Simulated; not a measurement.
**Structures of PC: which is lowest?**

Plane-wave DFT with scalar-relativistic PAW potentials, cutoff 420 eV, Γ-centred meshes chosen by cell and gap, Gaussian smearing with energies taken to zero width. Every cell was relaxed (cell and atoms) in a run of its own, within the symmetry of its start. Functional: PBE.

Relaxed structures (starts from databases or built by putting these elements on another compound's sites):
A. Fm-3m, 2 atoms in the computed cell, a = 4.165 Å; sites (symmetry × multiplicity) C m-3m × 4, P m-3m × 4; start: built
B. P-6m2, 2 atoms in the computed cell, a = 2.787 Å, c = 2.660 Å; sites (symmetry × multiplicity) P -6m2 × 1, C -6m2 × 1; start: built

Q: Rank them by energy. Could pressure change the order?

A:
| structure | group | E − E(lowest) (meV/atom) | V (Å³/atom) | gap on mesh (eV) |
| --- | --- | --- | --- | --- |
| A | Fm-3m | 0.0 | 9.03 | 0.00 |
| B | P-6m2 | 332 | 8.95 | 0.00 |

A is lowest, 332 meV/atom under B. The two lowest differ in volume by under 3 %, too little for a first-order estimate of what pressure does to that pair (other pairs aren't weighed here); with rigid cells even 3 % in favour of the higher one would need about 197 GPa. Other structures may lie lower than all of these, and vibrations aren't counted.

Run times: of two timed runs behind this (PBE cell relaxation; inputs of 2 atoms), the shorter took 5.1 s of wall time and the longer 29 s, on one thread (processor not recorded). Launch command of the longer: `dft run input.yaml --threads 1 --pin off --max-ram 1331MiB --backend cpu --events-out ev --progress --plain --runs-dir out`. The program was a development build.
